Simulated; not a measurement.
Putting Li into TePb2S

The calculation used an electronic-structure code, DFT PBE+D3(BJ), scalar-relativistic, plane waves, PAW.

Cutoff 420 eV; k points 12×12×12 on the computed 4-atom cell (Γ-centred); Gaussian smearing, width 0.02 eV; no spin polarisation for the host; each changed cell takes a mesh and smearing chosen by its own gap and starts from the host's moments or customary ones, or runs without spin. Cells and atoms are relaxed to the nearest stationary point that keeps the symmetry of their start (forces under 0.02 to 0.04 eV/Å, stress under 0.1 to 0.2 GPa); energies are at zero smearing, without zero-point or thermal terms.

Relaxed host (gap on the mesh 0.53 eV):

```xyz
4
Lattice="2.1924 1.2658 7.1513 -2.1924 1.2658 7.1513 0.0000 -2.5316 7.1513" Properties=species:S:1:pos:R:3 pbc="T T T"
Te    0.0000    0.0000   10.7270
Pb    0.0000    0.0000   15.9034
Pb    0.0000    0.0000    5.5505
S     0.0000    0.0000    0.0000
```

Cases: (1) 2 Li in a 1×1×1 repeat of the cell, at (0.122 0.122 0.122), (0.878 0.878 0.878) in fractions of that repeat, 2.62 Å from the nearest atom of the relaxed host.

The table gives the energy per Li taken from Li metal (negative: uptake is favourable), the mean voltage, the swelling and the final surroundings.

```csv
case,formula,energy per Li (eV),mean voltage (V),ΔV (%),principal strains (%),nearest host atoms of the first Li,gap (eV)
1,Li2TePb2S,-0.61,0.61,+14.5,+13.2 +13.2 -10.6,1 (S) from 2.42 Å,0
```

Each ion keeps what symmetry its start has, so a lower place off a symmetric site can be missed, above all for H.

Voltages count 1 electron per Li and hold for the ions inside the host, not for its break-up into other phases.

Relaxed structure of case 1:

```xyz
6
Lattice="2.4812 1.4325 6.3937 -2.4812 1.4325 6.3937 0.0000 -2.8651 6.3937" Properties=species:S:1:pos:R:3 pbc="T T T"
Te    0.0000    0.0000    9.5905
Pb    0.0000    0.0000   13.7467
Pb    0.0000    0.0000    5.4342
S     0.0000    0.0000    0.0000
Li    0.0000    0.0000    2.4157
Li    0.0000    0.0000   16.7653
```

Spin-orbit coupling is left out.

Cost: 3 runs of about 2.4 core-minutes in all, on Arm Neoverse V2 (shared hosts).